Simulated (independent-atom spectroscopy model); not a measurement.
# Angle-resolved photoemission from 0.61 nm Si on GaAs

Model calculation of the angle-resolved photoelectron peak ratio of a uniform film on a substrate, with effective attenuation lengths from TPP-2M inelastic mean free paths (nominal band gaps) corrected for elastic scattering by the single-scattering albedo, Dirac-Hartree-Slater cross sections, magic-angle geometry in the dipole approximation. Angles are from the surface normal. Film Si (2.17 g/cm³) on GaAs (5.32 g/cm³), photon energy 1486.7 eV, peaks Si 2s (film) and Ga 2p3/2 (substrate).

Attenuation lengths: 2.81 nm for the film peak in the film, 0.965 nm for the substrate peak in the film and 0.826 nm in the substrate.

The ratio is R = R∞·[1 − exp(−d/(L_f cos θ))]/exp(−d/(L_s cos θ)), with L_f and L_s the first two lengths and R∞ = 0.3206 the ratio of the bulk signals, which holds the third.

```csv
emission angle (°),film/substrate ratio
0,0.118
10,0.121
20,0.130
30,0.148
40,0.181
45,0.207
50,0.246
55,0.304
```
